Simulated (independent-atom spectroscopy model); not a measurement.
Model calculation of the angle-resolved photoelectron peak ratio of a uniform film on a substrate, with effective attenuation lengths from TPP-2M inelastic mean free paths (nominal band gaps) corrected for elastic scattering by the single-scattering albedo, Dirac-Hartree-Slater cross sections, magic-angle geometry in the dipole approximation. Angles are from the surface normal. Film Fe (7.37 g/cm³) on Si (2.33 g/cm³), photon energy 1486.7 eV, peaks Fe 2p3/2 (film) and Si 2s (substrate).

Attenuation lengths: 1.08 nm for the film peak in the film, 1.72 nm for the substrate peak in the film and 2.75 nm in the substrate.

Problem. The model is R = R∞·[1 − exp(−d/(L_f cos θ))]/exp(−d/(L_s cos θ)), with L_f and L_s the lengths of the film and substrate peaks in the film, and R∞ = 6.851 the ratio of the two bulk signals. How thick is the film?

```
emission angle (°)  film/substrate ratio
                 0                  23.1
                10                  23.7
                20                  25.6
                30                  29.5
                40                  37.0
                45                  43.4
                50                  53.2
                55                  69.2
```

Solution. d = 2.3 nm. At normal emission 1 − exp(−d/L_f) = 0.881 and exp(−d/L_s) = 0.262, which gives R ≈ 23.1.
